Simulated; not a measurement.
**Trial structures of CdS2**

CdS2 was placed in 8 structures, taken from a database of computed structures, borrowed from other compounds or built from prototypes, and relaxed with PBEsol and then r2SCAN+rVV10, symmetry kept. Energies are static, from a final single point; gaps are the least over its mesh and special points. Computed values for non-magnetic cells; some structures come from databases, others from prototypes and may be hypothetical.

| start | ends in | volume (Å³/atom) | energy, r2SCAN+rVV10 (meV/atom) | gap, r2SCAN+rVV10 (eV) | shaken (PBEsol) |
| --- | --- | --- | --- | --- | --- |
| MgH2 type (No. 136) | P4_2/mnm | 23.32 | 766 | metal | falls 519 meV |
| SiO2 type (No. 122) | I-42d | 19.09 | 634 | metal | falls 455 meV |
| MgF2 type (No. 58) | Pnnm | 21.49 | 38 | 1.06 | returns (6 atoms) |
| SiS2 type (No. 72) | Ibam | 22.32 | 289 | 0.07 | falls 107 meV |
| TiS2 type (No. 12) | C2/m | 22.62 | 111 | 0.11 | returns (6 atoms) |
| database cell Pa-3 (12 atoms) | Pa-3 | 20.98 | 0 | 1.61 | not tested |
| CrSi2 type (No. 139) | I4/mmm | 20.94 | 514 | metal | falls 419 meV |
| CaF2 type (No. 225) | Fm-3m | 21.14 | 668 | metal | falls 428 meV |

Energies count from the lowest cell; the last column tells what a randomly displaced small cell does when relaxed without symmetry, which tests only the distortions that fit it.

Of the symmetric cells the lowest is the one started from database cell Pa-3 (12 atoms), which ends in Pa-3 (No. 205), 38 meV an atom below the next (MgF2 type (No. 58)). Other structures, not tried here, could lie lower.

The falls are PBEsol's, in meV an atom on the shaken cell's own mesh; a cell that falls isn't a minimum, and its place in the table may change once it distorts.

The cells in order of energy (the first three):
- database cell Pa-3 (12 atoms): Pa-3, 20.98 Å³ an atom. Around Cd lie 6 S at 2.69 Å; around S lie 1 S at 2.08 Å and 3 Cd at 2.69 Å.
- MgF2 type (No. 58): Pnnm, 21.49 Å³ an atom. Around Cd lie 6 S at 2.68–2.70 Å; around S lie 1 S at 2.08 Å and 3 Cd at 2.68–2.70 Å.
- TiS2 type (No. 12): C2/m, 22.62 Å³ an atom. Cd has 6 S at 2.69–2.70 Å; S has 1 S at 2.08 Å and 3 Cd at 2.69–2.70 Å.

The lowest symmetric cell:
```yaml
crystal:
  lattice:
    - [6.31426, 0.00000, 0.00000]
    - [0.00000, 6.31426, 0.00000]
    - [0.00000, 0.00000, 6.31426]
  atoms:
    - { symbol: Cd, position: [0.50000, 0.50000, 0.00000] }
    - { symbol: Cd, position: [0.50000, 0.00000, 0.50000] }
    - { symbol: Cd, position: [0.00000, 0.50000, 0.50000] }
    - { symbol: Cd, position: [0.00000, 0.00000, 0.00000] }
    - { symbol: S, position: [0.09513, 0.90487, 0.40487] }
    - { symbol: S, position: [0.90487, 0.40487, 0.09513] }
    - { symbol: S, position: [0.40487, 0.09513, 0.90487] }
    - { symbol: S, position: [0.59513, 0.59513, 0.59513] }
    - { symbol: S, position: [0.90487, 0.09513, 0.59513] }
    - { symbol: S, position: [0.09513, 0.59513, 0.90487] }
    - { symbol: S, position: [0.59513, 0.90487, 0.09513] }
    - { symbol: S, position: [0.40487, 0.40487, 0.40487] }
```

Spin-orbit coupling is left out.

Wall-clock times with 3 to 12 atoms in the input: r2SCAN+rVV10 single point (8 runs), 4.6 to 49 s each; r2SCAN+rVV10 relaxation (8 runs), 12 s to 2.6 min each; PBEsol relaxation (15 runs), 2.8 s to 17 min each. They ran on 2 to 4 threads of various AMD EPYC, Arm Neoverse and Intel Xeon processors. Launch command of the longest: `dft run input.yaml --threads 2 --pin off --max-ram 2211MiB --backend cpu --events-out ev --progress --plain --runs-dir out`. Each time covers all that its run computed. The hosts were shared with other jobs. The program was a development build.
